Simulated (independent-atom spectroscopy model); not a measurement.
Calculated: specular X-ray reflectivity by Parratt recursion with Névot-Croce roughness and Henke factors; no beam divergence or background; θ is the grazing angle of incidence, not 2θ. Photon energy 8047.8 eV (λ = 1.5406 Å).

**Question.** A film of BaTiO₃ lies on MgO (density 3.58 g/cm³, roughness 0.23 nm). What thickness, density and surface roughness give this curve?

| θ (°) | log₁₀ R |
| --- | --- |
| 0.1 | -0.03 |
| 0.15 | -0.05 |
| 0.2 | -0.08 |
| 0.25 | -0.13 |
| 0.3 | -0.40 |
| 0.35 | -0.73 |
| 0.4 | -1.18 |
| 0.45 | -1.74 |
| 0.5 | -2.20 |
| 0.55 | -2.26 |
| 0.6 | -2.25 |
| 0.65 | -2.36 |
| 0.7 | -2.60 |
| 0.75 | -2.97 |
| 0.8 | -3.43 |
| 0.85 | -3.58 |
| 0.9 | -3.43 |
| 0.95 | -3.36 |
| 1 | -3.44 |
| 1.05 | -3.66 |
| 1.1 | -4.07 |
| 1.15 | -4.71 |
| 1.2 | -4.86 |
| 1.25 | -4.45 |
| 1.3 | -4.29 |
| 1.35 | -4.31 |
| 1.4 | -4.50 |
| 1.45 | -4.89 |
| 1.5 | -5.72 |
| 1.55 | -6.44 |
| 1.6 | -5.39 |
| 1.65 | -5.11 |
| 1.7 | -5.07 |
| 1.75 | -5.19 |
| 1.8 | -5.47 |
| 1.85 | -5.91 |
| 1.9 | -6.22 |
| 1.95 | -5.97 |
| 2 | -5.76 |
| 2.05 | -5.70 |

**Answer.** The curve was made with thickness 11.9 nm, density 5.34 g/cm³ and roughness 0.83 nm. In a fit the fringe spacing fixes the thickness, the fringe contrast, and the critical angle where the film's is the higher one, the density, and the decay at high angle the roughness. Three successive clear minima on this grid, from 1.2° to 1.9°, give λ/(2Δsin θ) ≈ 13 nm without a refraction correction.
